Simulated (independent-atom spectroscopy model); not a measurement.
Calculated: refractive index n = 1 − δ + i β from Henke atomic scattering factors, independent atoms; the tables cover 30 eV to 30 keV.

The intended calculation: DyMgIn, density 6.632 g/cm³, photon energy 1740 eV.

Task: The run returned δ = 3.090e-01 and β = 1.320e-01. What was wrong with the input?

Result: The density was typed in kg/m³, 1000 times too large, and δ and β scale with it. The sound input gives δ = 3.090e-04 and β = 1.320e-04. The typed input was:

```yaml
formula: DyMgIn
density: 6632   # g/cm3
photon_energy: 1740   # eV
```
